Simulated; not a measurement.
Phonons of a relaxed structure of Hf by density-functional perturbation theory (low response-accuracy setting, no LO–TO term) at Γ and zone-boundary points with q components 0 or ½ of the primitive reciprocal vectors. All values below come from PBEsol (plane waves to 420 eV, PAW, scalar-relativistic). Γ-centred k-mesh 18×18×10, Fermi–Dirac smearing 0.05 eV. The values are rounded to 5 cm⁻¹; in metals and narrow-gap cells they move by 10 % and more with mesh and smearing.

```
CELL_PARAMETERS angstrom
      3.15907     0.00000     0.00000
     -1.57953     2.73583     0.00000
      0.00000     0.00000     4.99987
ATOMIC_POSITIONS crystal
  Hf 0.33333 0.66667 0.75000
  Hf 0.66667 0.33333 0.25000
```

Space group P6₃/mmc (No. 194), hcp (Mg type).

| q | wavenumbers (cm⁻¹; i marks imaginary) |
|---|---|
| Γ | 0 (×3), 80 (×2), 105 |
| M (½, 0, 0) | 65, 70, 120, 125, 135, 140 |
| A (0, 0, ½) | 55 (×4), 110 (×2) |
| L (½, 0, ½) | 100 (×4), 155 (×2) |

No instability shows at these points (nothing beyond 15i cm⁻¹, the threshold used here). Other wavevectors were not sampled, so this does not prove stability.

No spin polarisation in the result.
